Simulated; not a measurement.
With PBEsol in a plane-wave PAW code, Re in the dhcp (α-La type) structure (P6_3/mmc) relaxes to a = 2.751 Å, c = 8.875 Å. Re on 2a has 12 nearest neighbours from 2.73 Å (cuboctahedral); Re on 2c has 12 nearest neighbours from 2.73 Å (anticuboctahedral).

Electronic character: metallic (no gap).

The first step of the workflow began from a Materials Project structure, measured or hypothetical. Its sites differ from those of the usual phase in this space group: another stacking or structure type. The cell was relaxed with PBEsol under the symmetry of its start; its stability against distortions is not shown here. No spin polarisation was allowed. Axis ratios of metals converge slowly with the k-mesh, so a and c are less sure than the volume. Spin–orbit coupling is left out wherever it is not named.

Potentials: the later of the program's two PAW sets.
